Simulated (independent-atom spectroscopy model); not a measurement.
Monte Carlo simulation with 6000 electron tracks, free-atom Dirac elastic cross sections and the Joy-Luo stopping power; no straggling, secondaries or channelling. Densities come from database cells, mostly DFT-relaxed, and some compounds are hypothetical. Beam energy 15 keV, normal incidence.

Question: Which material comes closest to a target of 0.44 for backscatter coefficient?
A. Er₆Co₂Sn (9.445 g/cm³)
B. Zr₆CoCl₁₅ (3.492 g/cm³)
C. Ti₅MnSn₃ (6.677 g/cm³)
D. Li₃CoO₃ (3.007 g/cm³)

Answer: A. The values are Li₃CoO₃ 0.16; Zr₆CoCl₁₅ 0.27; Ti₅MnSn₃ 0.33; Er₆Co₂Sn 0.43.

Run times: 4 timed runs behind this (inputs of 14 to 22 atoms) took 0.74 to 3.6 s of wall time each, on one thread of Intel Xeon at 2.6 GHz (Ice Lake). The hosts were shared with other jobs, which can slow a run.
